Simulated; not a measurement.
# Y2Al and its competing phases

Computed with an electronic-structure code, DFT PBE, scalar-relativistic, plane waves, PAW. Settings: cutoff 420 eV, Γ-centred meshes spaced at most about 0.3 Å⁻¹, and about 0.25 Å⁻¹ or finer for metals (2π included), Gaussian smearing. No spin polarisation.

The zero of energy is the elements' standard structures at the same level; no fitted shifts are applied.

All energies are static (0 K, no zero-point motion).

The competitors are the elements and 5 reference phases of this chemical system (from databases or known types: Y2Al, Y3Al2, YAl, YAl2, YAl3), relaxed at the same level; other known phases may be missing.

The candidate was reached from: Na2O type (Fm-3m).

```
Y Al
1.0
     0.00000    3.58524    3.58524
     3.58524    0.00000    3.58524
     3.58524    3.58524    0.00000
Y Al
2 1
Direct
  0.25000 0.25000 0.25000
  0.75000 0.75000 0.75000
  0.00000 0.00000 0.00000
```

**Question.** Is it stable, and against what?

**Answer.** Not the lowest form: another structure of the same formula lies lower. Its formation energy is -0.059 eV/atom. The lowest competing phase at this composition is this:

```tsv
phase	space group	source	share of atoms	ΔE_f (eV/atom)
Y2Al	Pnma (No. 62)	Materials Project	1.0000	-0.318
```

The candidate lies 0.26 eV/atom above this phase. The candidate matches no cell in the subsets of the Crystallography Open Database and the Materials Project at hand. The margin is far too high for a likely synthesis. It has the fluorite type.
